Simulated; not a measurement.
**RaS in the WC-type structure**

Level of theory: DFT, PBE, scalar-relativistic, no spin polarisation; plane waves to 600 eV with PAW datasets, Γ-centred 6×6×6 mesh, 0.05 eV Gaussian smearing; PAW files: the program's generated set soft_2.

```xyz
4
Lattice="8.9877 0.0000 0.0000 -2.2469 3.8918 0.0000 0.0000 0.0000 4.0882" Properties=species:S:1:pos:R:3 pbc="T T T"
Ra    0.0000    0.0000    0.0000
S     2.2469    1.2973    2.0441
Ra    4.4938    0.0000    0.0000
S     6.7407    1.2973    2.0441
```

This is a trial structure: the heavier alkaline earths' oxides and chalcogenides take the rock-salt structure.

The cell above (space group P-6m2 at a tolerance of 0.05 Å) comes from a relaxation within its symmetry on a finer mesh. All atoms were then moved at random (spread 0.10 Å) and the cell was relaxed without symmetry at fixed volume.

Q: What does it relax into?

A: It returns: the energy ends within 0.1 meV/atom of the undisturbed cell and space group P-6m2 is found again (tolerance 0.05 Å). The test covers only distortions that fit this cell.

| step (a selection, trial steps included) | E − E(end) (meV/atom) |
| --- | --- |
| 1 | 29.4 |
| 2 | 22.4 |
| 3 | 0.0 |
| 4 | 0.0 |

 Scalar-relativistic only: spin–orbit splittings of the heavy atoms' levels are missing.

Wall-clock times with 4 atoms in the input, where recorded: PBE single point, 22 s; PBE fixed-volume relaxation, 3.4 min. They ran on 2 threads of Arm Neoverse V1. Launch command: `dft run input.yaml --threads 2 --pin off --max-ram 3072MiB --backend cpu --events-out ev --progress --plain --runs-dir out`. This isn't a like-for-like benchmark. The hosts were shared with other jobs. The program was a development build.
